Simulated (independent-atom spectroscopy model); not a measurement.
## X-ray fluorescence of LuAl₂Ge₂

Material: LuAl₂Ge₂, density 6.266 g/cm³ (from a cell in the Crystallography Open Database). Simulated primary fluorescence of a thick homogeneous sample (Sherman equation, xraylib cascade cross sections); no secondary enhancement or detector response. Only a fixed set of main lines is modelled (Kα, Kβ; from Sc Lℓ, Lη, Lα, Lβ1-4,6,15, Lγ1-3; from Gd Mα and Mβ, which are rough), and Siegbahn partners within 80 eV are merged at their weighted mean. Lines under 1 keV or 0.3 % are left out.

Conditions: 15 keV photons, incidence 45°, take-off 45° from the surface.

| energy (keV) | assignment | relative intensity | depth (μm) |
| --- | --- | --- | --- |
| 1.188 | Ge Lα1,2 | 0.34 | 0.64 |
| 1.582 | Lu Mα1,2 | 0.39 | 0.36 |
| 6.753 | Lu Lℓ | 1.2 | 4.4 |
| 7.650 | Lu Lα1,2 | 32.5 | 5.3 |
| 7.857 | Lu Lη | 0.56 | 5.5 |
| 8.607 | Lu Lβ4 | 3.7 | 6.2 |
| 8.709 | Lu Lβ1 | 24.1 | 6.3 |
| 8.738 | Lu Lβ6 | 0.41 | 6.3 |
| 8.847 | Lu Lβ3 | 5.1 | 6.4 |
| 9.048 | Lu Lβ2,15 | 7.0 | 6.6 |
| 9.876 | Ge Kα1,2 | 100.0 | 5.1 |
| 10.144 | Lu Lγ1 | 3.7 | 5.3 |
| 10.490 | Lu Lγ2,3 | 1.6 | 4.8 |
| 10.980 | Ge Kβ1,3 | 13.3 | 4.7 |

The depth is the 1/e sampling depth of each line in this geometry.

**Question.** How do the shares of the listed intensity compare with the atomic fractions?

**Answer.** Ge: 58.6 % of the intensity, 40.0 % of the atoms; Lu: 41.4 % of the intensity, 20.0 % of the atoms. Excitation, fluorescence yield and absorption in the matrix differ from line to line. No peak is listed for Al (not excited, outside the range or under the cut).
